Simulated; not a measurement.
**HfCd: what symmetry allows forces and stress to be**

```
CELL_PARAMETERS angstrom
3.04726 0.00000 0.00000
0.00000 3.04726 0.00000
0.00000 0.00000 9.16246
ATOMIC_POSITIONS crystal
Hf 0.00000 0.50000 0.88164
Hf 0.50000 0.00000 0.11836
Cd 0.07384 0.50000 0.37747
Cd 0.50000 0.00000 0.62253
```

Level of theory: DFT PBE, scalar-relativistic, plane waves, PAW.

Settings: cutoff 420 eV, Γ-centred mesh 12×12×4 on the computed 4-atom cell, Gaussian smearing of 0.10 eV; no spin polarisation.

This distorted cell has space group Pm, with 2 operations.

Without a calculation: in which directions can each atom feel a force?

A force must be left unchanged by every operation that keeps its atom in place, so it lies in the space that those operations leave fixed. Atoms that the group maps onto each other feel forces of one size.
```tsv
atom	site symmetry	operations at the site	equivalent to atom	allowed force (Cartesian)
Hf1	m	2	1	in the plane normal to (0.00, 1.00, 0.00)
Hf2	m	2	2	in the plane normal to (0.00, 1.00, 0.00)
Cd3	m	2	3	in the plane normal to (0.00, 1.00, 0.00)
Cd4	m	2	4	in the plane normal to (0.00, 1.00, 0.00)
```

That leaves 8 independent force components of 12, tied by 2 conditions that the forces sum to zero, so 6 remain. A relaxation in this cell that keeps the symmetry moves the atoms in these directions alone.

And the stress tensor?

It must be invariant under the point group, which leaves 4 independent components: yz, xy vanish.

Do the computed values obey this?

Yes. Forces (eV/Å):
```
Hf1  0.008  0.000 -0.035
Hf2  0.252  0.000 -0.039
Cd3 -0.370  0.000 -0.049
Cd4  0.109  0.000  0.124
```

Stress (GPa, compression positive, xx yy zz yz xz xy): 2.37 2.55 2.69 0.00 -0.52 0.00. The program imposes the same operations on density, forces and stress, so this confirms the analysis and is no independent test of the calculation.

Spin–orbit coupling is left out, which can shift energies with elements as heavy as these.

Run time: the PBE single point behind this (4 atoms in its input) took 67 s on one thread (processor not recorded). The command was `dft run input.yaml --threads 1 --pin off --max-ram 1331MiB --backend cpu --events-out ev --progress --plain --runs-dir out`. The program was a development build.
